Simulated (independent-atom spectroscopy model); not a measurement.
## Ion backscattering of K₂SnHgTe₄

Material: K₂SnHgTe₄, density 5.227 g/cm³ (from a DFT-relaxed cell). Calculated for a thin film: kinematic factor at the mean atomic weight, Rutherford cross section in the laboratory frame with L'Ecuyer screening, area = atoms × cross section. Energy loss, isotope splitting and nuclear resonances are left out, resolution is ideal, and atoms about as light as the ion give no peak.

Conditions: 3 MeV ⁷Li ions, scattering angle 170°.

```tsv
energy (keV)	assignment	relative intensity	kinematic factor	cross section (b/sr)
1460	K	6.3	0.4867	0.444
2372	Sn	23.1	0.7907	3.24
2411	Te	100.0	0.8037	3.50
2611	Hg	58.9	0.8703	8.25
```

Question: How do the shares of the listed intensity compare with the atomic fractions?

Answer: Te: 53.1 % of the intensity, 50.0 % of the atoms; Hg: 31.3 % of the intensity, 12.5 % of the atoms; Sn: 12.3 % of the intensity, 12.5 % of the atoms; K: 3.4 % of the intensity, 25.0 % of the atoms. The Rutherford cross section grows roughly as Z².
